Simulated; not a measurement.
A generated cell, not matched to a known phase here, of Ta2WC3: Immm (No. 71), oI12; a = 3.126 Å, b = 4.430 Å, c = 9.409 Å, α = β = γ = 90.00°; C 4i (0.000, 0.000, 0.167); C 2c (0.000, 0.000, 0.500); Ta 4j (0.000, 0.500, 0.164); W 2b (0.500, 0.000, 0.000). Computed with r2SCAN (plane waves to 500 eV, PAW, scalar-relativistic). Element references, the lowest calculated here: C (R-3m), Ta (Im-3m), W (Im-3m).

Total energies (eV/atom, σ → 0; comparable only within this code, potentials and settings):

| phase | E (eV/atom) |
|---|---|
| Ta2WC3 (Immm) | -5174.299 |
| C (R-3m) | -251.667 |
| Ta (Im-3m) | -9945.174 |
| W (Im-3m) | -10398.254 |
| WC (P-6m2) | -5325.139 |

Q: What is the formation energy of this Immm form of Ta2WC3 from the elements?

A: E_f = -5174.299 − [2 × (-9945.174) + 1 × (-10398.254) + 3 × (-251.667)] / 6 = -0.36 eV/atom (-2.2 eV per formula unit).

A lower structure of this composition may exist.

Static energies, no anion corrections, no zero-point energy. Values are rounded to 0.01 eV/atom. Not shown to be the ambient phase of their composition (a lower form may be missing, and a cell relaxed within its start's symmetry can be a saddle point): Ta2WC3 (Immm). Spin-orbit coupling is missing from these energies, which matters for elements this heavy. The compounds carry no spin polarisation.
